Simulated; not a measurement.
Relaxed-ion elastic tensor of Sr2ZrTiO6 in space group P4/mmm (No. 123; Pearson symbol tP10) in GPa (Voigt order), DFT-PBEsol with PAW potentials; density 5.24 g/cm³, 12.99 Å³ per atom.

```
 342  85.7  85.0   0.0   0.0   0.0
85.7   342  85.0   0.0   0.0   0.0
85.0  85.0   347   0.0   0.0   0.0
 0.0   0.0   0.0  87.8   0.0   0.0
 0.0   0.0   0.0   0.0  87.8   0.0
 0.0   0.0   0.0   0.0   0.0  88.9
```

### Question
Is the crystal mechanically stable?

### Answer
Yes: the smallest eigenvalue of C is 87.8 GPa.

### Question
Work out the Voigt, Reuss and Hill averages.

### Answer
K_V = 171, K_R = 171, K_H = 171; G_V = 105, G_R = 101, G_H = 103 GPa.

### Question
Give Young's modulus, Poisson's ratio, Pugh's ratio and the universal anisotropy index.

### Answer
E = 9KG/(3K + G) = 257 GPa; ν = 0.25; K/G = 1.67 (near the Pugh limit of 1.75, no verdict); A_U = 5G_V/G_R + K_V/K_R − 6 = 0.18.

### Question
Estimate the sound speeds and the Debye temperature.

### Answer
v_l = √((K + 4G/3)/ρ) = 7670 m/s, v_t = √(G/ρ) = 4430 m/s, mean 4920 m/s; Θ = (h/k)(3n/4πV)^(1/3) v_m = 622 K.

### Question
How much does each axis shrink under pressure?

### Answer
Linear compressibilities β_i = Σ_j S_ij (j = 1 to 3): x 2.0, y 2.0, z 1.9 per TPa.

The start of the workflow was typed in or built on a structure type; neither database checked (COD, Materials Project) lists it. Whether it is the stable phase at ambient conditions was not checked. Symmetry was held in the PBEsol relaxation. At this level the phase is dynamically unstable (imaginary phonons). The workflow began spin-polarised and lost its moments.

Potentials: the earlier of the program's two PAW sets. The files were generated under PBE; for other functionals the program regenerates the frozen cores, and for LDA and PBEsol the local potential too.
